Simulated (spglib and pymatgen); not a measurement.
**HfB₂ structure problem**

Space group P6/mmm (No. 191); a = b = 3.1327 Å, c = 3.4792 Å, α = β = 90.00°, γ = 120.00°

| atom | site | symmetry | x | y | z |
|---|---|---|---|---|---|
| Hf | 1a | 6/mmm | 0.0000 | 0.0000 | 0.0000 |
| B | 2d | -6m2 | 0.3333 | 0.6667 | 0.5000 |

**Question.** Compute the powder pattern for Cu Kα radiation (λ = 1.54184 Å).

**Answer.** Simulated powder pattern, Cu Kα, λ = 1.54184 Å (kinematic, ideal powder, no thermal factors, no anomalous dispersion; the 30 strongest lines at most, above 1 %, up to 2θ = 90°):

```json
[
 {"2θ (°)": "25.60", "I/Imax (%)": "45", "hkl": "(0001)"},
 {"2θ (°)": "33.02", "I/Imax (%)": "81", "hkl": "(1 0 -1 0)"},
 {"2θ (°)": "42.24", "I/Imax (%)": "100", "hkl": "(1 0 -1 1)"},
 {"2θ (°)": "52.61", "I/Imax (%)": "9.5", "hkl": "(0002)"},
 {"2θ (°)": "58.97", "I/Imax (%)": "20", "hkl": "(1 1 -2 0)"},
 {"2θ (°)": "63.53", "I/Imax (%)": "26", "hkl": "(1 0 -1 2)"},
 {"2θ (°)": "65.33", "I/Imax (%)": "22", "hkl": "(1 1 -2 1)"},
 {"2θ (°)": "69.27", "I/Imax (%)": "10", "hkl": "(2 0 -2 0)"},
 {"2θ (°)": "75.18", "I/Imax (%)": "19", "hkl": "(2 0 -2 1)"},
 {"2θ (°)": "82.95", "I/Imax (%)": "16", "hkl": "(1 1 -2 2)"},
 {"2θ (°)": "83.32", "I/Imax (%)": "2.0", "hkl": "(0003)"}
]
```

The structure is the DFT-relaxed one (GGA, GGA+U or r2SCAN) of Materials Project entry mp-1994. Analysis: spglib and pymatgen, 0.01 Å.
